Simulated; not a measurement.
Input file for the program:

Input:
```yaml
crystal:
  lattice:
    - [2.1819718742, 0.0, 0.0]
    - [-1.0909859371, 1.8896430734, 0.0]
    - [0.0, 0.0, 8.3856684765]
  atoms:
    - { symbol: Be, position: [0.3333333333, 0.6666666667, 0.6727027977] }
    - { symbol: Be, position: [0.6666666667, 0.3333333333, 0.8926645] }
    - { symbol: Be, position: [0.3333333333, 0.6666666667, 0.1073355] }
    - { symbol: Be, position: [0.6666666667, 0.3333333333, 0.3272972023] }
    - { symbol: H, position: [0.0, 0.0, 0.5] }
kpoints:
  mp_grid: { grid: [21, 21, 5] }
hamiltonian:
  xc: lda
  pseudopotentials: { paw: { folder: ./paw }, kind: paw }
scf:
  occupations: { method: fermi_dirac, width: 0.1 }
phonons:
  method: dfpt
  response_accuracy: low
  eigenvectors: true
  rigid_motions: translations
```

Output (shortened):

```
Pseudopotential: Be, paw, valence charge 2
Pseudopotential: H, paw, valence charge 1
Functional definition: SPW92
Crystal: 5 atoms, lattice volume = 34.575 Å³
Basis set: ecut = 420 eV, 689 PW (Γ), exchange–correlation on 30×30×120 points (8 copies of the dense FFT grid, shifted against one another)
Bands: 10, of which v1, the nominal top of the filled ones, is band 5 counted from 1 (4 counted from 0)
Symmetry: 12 space group operations
k-points: 583 of 2205 (irreducible under 2 space group operations, time reversal used)
SCF iter   1: F=—  HF=-367.683862 eV  |F-HF|=—  |Δ(HF+E_count)|=         —  Δρ=2.72e-2  dr2=2.00e0  ethr=3.10e-3  ⟨swp⟩=5.7  Hψ=38742  notcnv=0
preconditioner: auto → none
SCF iter   2: F=—  HF=-367.585631 eV  |F-HF|=—  |Δ(HF+E_count)|=   9.82e-2  Δρ=2.09e-2  dr2=1.38e0  ethr=3.10e-3  ⟨swp⟩=1.0  Hψ=10494  notcnv=0
SCF iter   3: F=—  HF=-367.461214 eV  |F-HF|=—  |Δ(HF+E_count)|=   1.24e-1  Δρ=1.21e-2  dr2=5.90e-1  ethr=3.10e-3  ⟨swp⟩=3.4  Hψ=14452  notcnv=0  defer=96
SCF iter   4: F=—  HF=-367.390362 eV  |F-HF|=—  |Δ(HF+E_count)|=   7.09e-2  Δρ=3.35e-3  dr2=2.61e-2  ethr=3.10e-3  ⟨swp⟩=1.4  Hψ=9989  notcnv=0  defer=226
SCF iter   5: F=—  HF=-367.386318 eV  |F-HF|=—  |Δ(HF+E_count)|=   4.04e-3  Δρ=1.04e-3  dr2=1.29e-3  ethr=2.90e-4  ⟨swp⟩=1.1  Hψ=6848  notcnv=0  defer=268
SCF iter   6: F=—  HF=-367.386188 eV  |F-HF|=—  |Δ(HF+E_count)|=   1.30e-4  Δρ=2.75e-4  dr2=3.57e-5  ethr=1.43e-5  ⟨swp⟩=1.0  Hψ=5663  notcnv=0  defer=268
SCF iter   7: F=—  HF=-367.386189 eV  |F-HF|=—  |Δ(HF+E_count)|=   1.08e-6  Δρ=3.17e-5  dr2=1.42e-7  ethr=3.96e-7  ⟨swp⟩=1.5  Hψ=6085  notcnv=0  defer=268
SCF iter   8: F=—  HF=-367.386189 eV  |F-HF|=—  |Δ(HF+E_count)|=   4.00e-8  Δρ=2.53e-6  dr2=3.67e-9  ethr=1.57e-9  ⟨swp⟩=2.4  Hψ=7728  notcnv=0  defer=268
SCF iter   9: F=-367.386189 eV  HF=-367.386189 eV  |F-HF|=1.14e-13  |Δ(HF+E_count)|=  2.73e-10  Δρ=1.10e-7  dr2=2.08e-12  ethr=1.00e-12  ⟨swp⟩=6.6  Hψ=27787  notcnv=0
SCF 1 converged in 9 iterations: F = -367.386189 eV  dr2 = 2.08e-12
DFPT response loops at Γ: preconditioner auto → Kerker (q_TF=auto, 2.180 Å⁻¹) (partly filled bands, converged f_vac=0.000) …
SCF converged after 9 iterations
Free energy (F): -367.386189 eV
Harris-Foulkes:  -367.386189 eV  (|F-HF|=1.14e-13)
Internal energy: -367.346955 eV  (E = F + TS)
E sigma→0 (E₀):  -367.366572 eV
Entropy (-TS):   -0.039234 eV (-7.847 meV/atom)
Fermi energy:    7.431229 eV
--- Per-component energies (eV) ---
  E_band       = 21.259579
  E_kinetic    = 99.725813
  E_local      = 4.344991  (includes V_loc(G=0)·N_el)
  E_nonlocal   = 17.036691
  E_hartree    = 1.370140
  E_xc         = -90.170441
  E_vxc        = -95.203085  (∫ρ·V_xc dr)
  E_paw        = -218.821376  (= ΣΔE_a)
  E_vpaw       = -7.384372  (= ΣTr[D̂ρ^β])
  E_aug_tail   = -0.000737  (compensation charges beyond the density's cutoff)
  E_ewald      = -180.953183
  E_core_change = 0.121148  (= ΣΔE_core)
  E_smearing   = -0.039234  (= −TS)
  E_closure    = 0.000000  (closes the sum)
  Σ components = -367.386189   (vs F -367.386189, Δ=0.00e0)
  [band-id]    e_kinetic+e_local+e_nonlocal+2·e_hartree+e_vxc+e_vpaw+e_augmentation_tail = 21.259579   (vs E_band 21.259579, Δ=-4.60e-7)
--- Band table (eV; the first three rows and the last of 583) ---
  k-point 0: bands = ["-4.4508", "-2.9201", "-2.1730", "1.0989", "4.2076", "12.0459", "12.3866", "22.3545", "23.6722", "25.4730"]
  k-point 1: bands = ["-4.4192", "-3.1560", "-1.8125", "0.7300", "4.6397", "10.4486", "14.2217", "20.7807", "24.8820", "25.4859"]
  k-point 2: bands = ["-4.3577", "-3.4110", "-1.2271", "0.0706", "5.3745", "9.2018", "16.3613", "18.5828", "25.5089", "25.5089"]
  k-point 582: bands = ["1.1398", "1.7139", "4.1521", "5.1390", "9.4695", "10.9956", "11.2864", "11.9112", "12.9152", "14.1141"]
--- Phonons (Γ-DFPT): 6 representative perturbations + reference, on 583 of 2205 k-points (Σ response iterations 17) ---
  ASR residual: 6.822e-5 → 0.000e0 eV/Å²; symmetrization residual: 1.439e-6 eV/Å²
  ASR residual per site (eV/Å²): 6.99e-6 3.74e-6 3.74e-6 6.99e-6 6.82e-5
  Γ frequencies (cm⁻¹): -710.74 -111.37 -111.37 -110.37 -110.37 0.00 0.00 0.00 307.15 307.15 404.60 404.60 408.27 435.37 617.59
  non-analytic LO–TO correction: not included (Born effective charges unavailable; polar crystals: no LO–TO splitting at Γ)
```

Cost: very roughly 70 core-seconds on shared cores.

Space group P-3m1. The start of the workflow was typed in or built on a structure type; neither database checked (COD, Materials Project) lists it. Its standing as an ambient phase is unchecked. The LDA relaxation kept the symmetry of its start. At this level the phase is dynamically unstable (imaginary phonons). Its formation energy is positive at this level, so the cell may be metastable or incomplete. A crystal of weakly bound units computed without a dispersion correction: the cell and the soft elastic constants depend strongly on that. As this level gives no gap, phonon frequencies hold no LO–TO term and depend on the k-mesh and smearing (Fermi–Dirac, 0.1 eV here).

Potentials: the earlier of the program's two PAW sets. The files were generated under PBE; for other functionals the program regenerates the frozen cores, and for LDA and PBEsol the local potential too.

The program is a plane-wave DFT code.
